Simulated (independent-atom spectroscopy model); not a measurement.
**X-ray reflectivity of In₂O₃ / SrTiO₃**

Model calculation of the specular X-ray reflectivity by Parratt recursion with Névot-Croce roughness and Henke factors; no beam divergence or background; θ is the grazing angle of incidence, not 2θ. Photon energy 8047.8 eV; layers from the top.

| layer | density (g/cm³) | thickness (nm) | roughness of its top (nm) |
| --- | --- | --- | --- |
| In₂O₃ | 6.76 | 43.4 | 0.48 |
| SrTiO₃ | 5.12 | substrate | 0.68 |

(θ (°), log₁₀ R): (0.070, -0.01), (0.090, -0.02), (0.110, -0.02), (0.130, -0.03), (0.150, -0.03), (0.170, -0.04), (0.190, -0.05), (0.210, -0.05), (0.230, -0.06), (0.250, -0.07), (0.270, -0.08), (0.290, -0.10), (0.310, -0.13), (0.330, -0.18), (0.350, -0.30), (0.370, -0.58), (0.390, -0.76), (0.410, -1.05), (0.430, -1.08), (0.450, -1.25), (0.470, -1.49), (0.490, -1.47), (0.510, -1.53), (0.530, -1.77), (0.550, -1.87), (0.570, -1.81), (0.590, -1.88), (0.610, -2.11), (0.630, -2.20), (0.650, -2.12), (0.670, -2.15), (0.690, -2.34), (0.710, -2.50), (0.730, -2.43), (0.750, -2.39), (0.770, -2.52), (0.790, -2.72), (0.810, -2.74), (0.830, -2.65), (0.850, -2.67)

The reflectivity stays below one half from 0.37° on. Away from its ends the grid shows 5 minima deeper than 0.02 in log₁₀ R, and log₁₀ R is -2.7 at 0.85°.
